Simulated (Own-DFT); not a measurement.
# What random displacements cost in twinned zincblende GaAs, 48 atoms (As24Ga24)

All numbers below are calculated, not measured. The program, named Own-DFT, is a retired in-house plane-wave density functional code that no person has reviewed. Each row is one single-point run on a periodic cell that was not relaxed, without spin or spin-orbit coupling.

Settings of every run: PBE; PseudoDojo norm-conserving scalar-relativistic files; cutoff 42 hartree; 4 x 4 x 2 k mesh centred on Gamma; Fermi-Dirac smearing of 0.1 eV.

Known limits: forces on such cells moved up to 12 meV/angstrom on a denser k mesh; stress not checked against mesh or cutoff.

Cell vectors in Å: (5.653, -5.653, 0.000); (0.000, 5.653, -5.653); (11.307, 11.307, 11.307). In each run every atom was moved at random and independently from its ideal site; u is the rms move along one axis. E is the free energy for each atom above the fitted value at u = 0, and F the rms of the force components.

| run | u (Å) | E (meV/atom) | F (eV/Å) | largest force (eV/Å) | P (GPa) |
|---|---|---|---|---|---|
| 1 | 0.0278 | 14.0 | 0.398 | 1.43 | 3.59 |
| 2 | 0.0285 | 11.6 | 0.348 | 1.23 | 3.54 |
| 3 | 0.0318 | ? | ? | ? | ? |
| 4 | 0.0613 | 64.9 | 0.892 | 3.05 | 4.29 |
| 5 | 0.0642 | 70.6 | 0.930 | 3.55 | 4.29 |
| 6 | 0.1051 | 170.8 | 1.488 | 5.63 | 5.59 |
| 7 | 0.1101 | 173.5 | 1.403 | 5.49 | 5.66 |

## Worked fit

For small independent moves the energy grows as E = (3/2) K u², with K the mean stiffness felt by one atom. The runs with u up to 0.11 Å give K = 11.0 ± 0.6 eV/Å², with residuals divided by u² + 0.0006 Å², since the noise grows with the moves. The scatter is 3.6 meV/atom at u = 0.05 Å. The forces follow F = G u with G = 14.0 eV/Å²; no force at u = 0 is resolved. G exceeds K because the moves of its neighbours add to the force on an atom, and stiffness differs between atoms. The pressure follows P = 3.45 + 197 u² GPa: at fixed volume, shortened bonds push harder than stretched ones pull.

## Withheld run

Question: what energy and rms force should run 3 give?

The fit gives 17 ± 2 meV/atom and about 0.44 eV/Å. The calculation gave 19.0 meV/atom and 0.467 eV/Å.
